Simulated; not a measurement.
AcPd3 (BiF3-type structure)

Method: PBEsol, scalar-relativistic; no spin polarisation; PAW, 600 eV, Γ-centred 8×8×8 mesh, 0.05 eV Gaussian smearing; PAW files: the program's generated set soft_2.

```yaml
crystal:
  lattice:
    - [0.00000, 3.39531, 3.39531]
    - [3.39531, 0.00000, 3.39531]
    - [3.39531, 3.39531, 0.00000]
  atoms:
    - { symbol: Ac, position: [0.00000, 0.00000, 0.00000] }
    - { symbol: Pd, position: [0.50000, 0.50000, 0.50000] }
    - { symbol: Pd, position: [0.25000, 0.25000, 0.25000] }
    - { symbol: Pd, position: [0.75000, 0.75000, 0.75000] }
```

This is a trial structure made by placing the elements on a prototype's sites, so it needn't be the stable form.

The cell above was scaled in volume, its shape and atoms being fixed by the lattice's symmetry. Energies are counted from the cell above.

The cell is relaxed to zero pressure at this level.

```tsv
V (Å³/atom)	ΔE (meV/atom)	P from the stress (GPa)
18.788	11.46	4.93
19.179	2.73	2.31
19.571	0.00	0.00
19.962	2.58	-2.06
20.354	9.93	-3.88
```

Q: Do the energies and the pressures agree? Compare −ΔE/ΔV between neighbouring points (1 meV/Å³ = 0.1602 GPa) with the mean of their pressures.

A: 
```tsv
interval (Å³/atom)	−ΔE/ΔV (GPa)	mean P (GPa)
18.79 to 19.18	3.6	3.6
19.18 to 19.57	1.1	1.2
19.57 to 19.96	-1.1	-1.0
19.96 to 20.35	-3.0	-3.0
```
They differ by 0.05 GPa at most.

Q: What do the two routes give for V0, B0 and B0′?

A: A third-order Birch–Murnaghan fit of the energies: V0 = 19.57 Å³/atom, B0 = 109 GPa, B0′ = 4.8. A polynomial of P in ln V, with B = −dP/d ln V at P = 0: V0 = 19.57 Å³/atom, B0 = 109 GPa, B0′ = 5.0.

B0·V0 = 109.1 GPa × 19.57 Å³ = 13.32 eV/atom sets the scale: near the minimum ΔE ≈ ½ B0 V0 x², with x = V/V0 − 1, and a pressure of 1.1 GPa squeezes the volume by about 1 %. At the ends of the curve: x = −4.0 % predicts 10.6 meV/atom and the run gives 11.5; x = +4.0 % predicts 10.7 meV/atom and the run gives 9.9. Compression costs more and expansion less than the parabola says, since the crystal stiffens as it shrinks; B0′ measures that.

No spin–orbit coupling, a notable omission for heavy elements. The run is a metal.

Run times: 5 of the runs behind this (PBEsol single point; inputs of 4 atoms) needed 5.5 to 18 s of wall time each (median 6.1 s), on 4 threads (processor not recorded). The program was a development build.
